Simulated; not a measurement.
**ZnS and its substituted relatives**

All numbers below come from an electronic-structure code, DFT PBEsol, scalar-relativistic, plane waves, PAW. (420 eV cutoff, 10×10×10 k-mesh, Gaussian smearing of 0.02 eV, no spin polarisation)

Starting point, cell and atoms relaxed:

```
Zn S
1.0
     0.00000    2.67805    2.67805
     2.67805    0.00000    2.67805
     2.67805    2.67805    0.00000
Zn S
1 1
Direct
  0.00000 0.00000 0.00000
  0.25000 0.25000 0.25000
```

Each substitution replaces an element on all its sites; cell and atoms are then relaxed within the symmetry of the start. The crystals needn't be the stable forms of their compositions. Lengths are those of the primitive cell. Mesh and smearing follow each crystal's size and gap, and collinear spin was kept, from parallel moments, in MnS alone; the others ran without spin polarisation.

A cell with an odd number of electrons and no spin polarisation is a metal by construction and may be lower with spin.

Give the relaxed structure after S→P.

```
Zn P
1.0
     0.00000    2.67857    2.67857
     2.67857    0.00000    2.67857
     2.67857    2.67857    0.00000
Zn P
1 1
Cartesian
  0.0000 0.0000 0.0000
  1.3393 1.3393 1.3393
```
It takes space group F-43m (No. 216, cubic). The conventional cell has a = 5.357 Å, b = 5.357 Å, c = 5.357 Å, α = 90.00°, β = 90.00°, γ = 90.00°. Zn (site symmetry -43m) is surrounded by 4 P at 2.32 Å. P (site symmetry -43m) is surrounded by 4 Zn at 2.32 Å.

Give the relaxed structure after S→Se.

```
Zn Se
1.0
     0.00000    2.81646    2.81646
     2.81646    0.00000    2.81646
     2.81646    2.81646    0.00000
Zn Se
1 1
Direct
  0.00000 0.00000 0.00000
  0.25000 0.25000 0.25000
```
The structure is cubic, space group F-43m (No. 216). The conventional cell has a = 5.633 Å, b = 5.633 Å, c = 5.633 Å, α = 90.00°, β = 90.00°, γ = 90.00°. Zn (site symmetry -43m) is surrounded by 4 Se at 2.44 Å. Se (site symmetry -43m) has 4 Zn at 2.44 Å as nearest neighbours.

Timing: 11 of the runs behind this (inputs of 2 atoms) took 3.5 s to 2.2 min of wall time each (median 15 s), on one thread of Intel Xeon Platinum 8259CL (Skylake/Cascade Lake). Launch command: `dft run input.yaml --threads 1 --pin off --max-ram 2560MiB --backend cpu --events-out ev --progress --plain --runs-dir out`. The hosts were shared with other jobs. The program was a development build.
